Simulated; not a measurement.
Ba (nearly bcc (W type), Fmmm) at seven volumes, the unnamed program at the r²SCAN level (PAW), shape and atoms relaxed at each. One row is withheld.

| V (Å³/atom) | P (GPa) |
|---|---|
| 59.253 | ? |
| 61.206 | 0.60 |
| 63.160 | 0.29 |
| 65.113 | 0.01 |
| 67.066 | -0.24 |
| 69.020 | -0.46 |
| 70.973 | -0.66 |

Question: Fit the shown pressures and predict the withheld one.

Answer: P = (3/2)B₀(x^(7/2) − x^(5/2))[1 + (3/4)(B′ − 4)(x − 1)] with x = (V₀/V)^(2/3). Least squares on the six rows gives V₀ = 65.190 Å³/atom, B₀ = 8.7 GPa, B′ = 2.75. At V = 59.253, x = 1.0657 and P = 0.94 GPa. The run itself gave 0.94 GPa.

The cell lies within 0.08 Å of space group Im-3m (bcc (W type)), so the lower symmetry may be a remainder of the relaxation. The r²SCAN relaxation kept the symmetry of its start. Spin–orbit coupling is left out wherever it is not named.

Potentials: the later of the program's two PAW sets.
